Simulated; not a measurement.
Values for one crystal, relaxed and computed with plane-wave PAW PBE; other levels are named.

```yaml
volume_per_atom: 26.28 Å³
electronic_character: metallic (no gap)
Formation energy from the elements (no fitted shifts): -1.25 eV/atom
Density of states at the Fermi level: 0.54 states/eV per atom (mean over ±0.08 eV)
```

**Question.** Which compound is it?
A. VGe2, MoSi2 or CaC2 type
B. La5Ge3O, P6_3/mcm (La on 6g, La on 4d, Ge on 6g, O on 2b)
C. MnGe, rock salt
D. EuO, rock salt

**Answer.** B, La5Ge3O, P6_3/mcm (La on 6g, La on 4d, Ge on 6g, O on 2b)

The workflow started from a Materials Project entry (that database holds measured and hypothetical structures alike); the Crystallography Open Database copy checked does not list it. Whether it is the stable phase at ambient conditions was not checked. The cell was relaxed with PBE under the symmetry of its start; its stability against distortions is not shown here. The references are the lowest solids computed at this level, not always the standard phases (solids in place of the gases). Scalar-relativistic: spin–orbit coupling is off unless named, which matters more the heavier the elements.

Potentials: the later of the program's two PAW sets.
